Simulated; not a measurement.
Input and command of a plane-wave DFT calculation:

```yaml
crystal:
  lattice:
    - [5.6911552434, 0.0, 0.0]
    - [-2.8455776217, 4.9286850177, 0.0]
    - [0.0, 0.0, 3.6066661012]
  atoms:
    - { symbol: Cs, position: [0.3333333333, 0.6666666667, 0.5] }
    - { symbol: Cs, position: [0.6666666667, 0.3333333333, 0.5] }
    - { symbol: Ni, position: [0.0, 0.0, 0.0], spin: 0.23 }
basis:
  ecutwfc: 420
kpoints:
  mp_grid: { grid: [12, 12, 12] }
hamiltonian:
  xc: pbesol
scf:
  occupations: { method: gaussian, width: 0.1 }
output:
  forces: true
  stress: true
  eigenvalues: true
  populations: true
  write_density: true
  write_potential: true
  elf: true
  volumetric_format: npy
magnetization:
  spin_polarized: true
relax:
  adjacent_minimum: "off"
  f_tol: 0.01
  max_steps: 60
  cell: { stress_tol: 0.1 }
```

```bash
dft run input.yaml --threads 1 --pin off --max-ram 2560MiB --backend cpu --events-out ev --progress --plain --runs-dir out
```

Processor: Intel(R) Xeon(R) 6975P-C (Granite Rapids), 1 thread, on a host shared with other jobs.

Q: Estimate time, memory and problem size.

A: About 2.4 min on 1 thread of Intel(R) Xeon(R) 6975P-C (Granite Rapids) (shared host), peak memory 0.83 GiB. It solves 23 bands at 133 k points (the mesh reduced by symmetry) with about 2113 plane waves (on the last cell), in 58 SCF iterations over 5 ionic steps.
